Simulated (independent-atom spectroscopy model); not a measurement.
X-ray fluorescence of Nd₃GaO₆

Material: Nd₃GaO₆, density 6.663 g/cm³ (from a DFT-relaxed cell). Simulated primary fluorescence of a thick homogeneous sample (Sherman equation, xraylib cascade cross sections); no secondary enhancement or detector response. Only a fixed set of main lines is modelled (Kα, Kβ; from Sc Lℓ, Lη, Lα, Lβ1-4,6,15, Lγ1-3; from Gd Mα and Mβ, which are rough), and Siegbahn partners within 80 eV are merged at their weighted mean. Lines under 1 keV or 0.3 % are left out.

Conditions: 30 keV photons, incidence 45°, take-off 45° from the surface.

```tsv
energy (keV)	assignment	relative intensity	depth (μm)
4.633	Nd Lℓ	1.6	3.3
5.146	Nd Lη	0.88	4.3
5.228	Nd Lα1,2	54.7	4.5
5.722	Nd Lβ1	41.9	5.6
5.723	Nd Lβ4	11.6	5.6
5.829	Nd Lβ3	18.0	5.8
5.893	Nd Lβ6	0.67	6.0
6.090	Nd Lβ2,15	13.1	6.5
6.604	Nd Lγ1	4.1	3.2
6.894	Nd Lγ2,3	3.3	2.7
9.243	Ga Kα1,2	100.0	4.8
10.263	Ga Kβ1,3	18.2	6.2
```

The depth is the 1/e sampling depth of each line in this geometry.

Task: How do the shares of the listed intensity compare with the atomic fractions?

Result: Nd: 55.9 % of the intensity, 30.0 % of the atoms; Ga: 44.1 % of the intensity, 10.0 % of the atoms. Excitation, fluorescence yield and absorption in the matrix differ from line to line. No peak is listed for O (not excited, outside the range or under the cut).
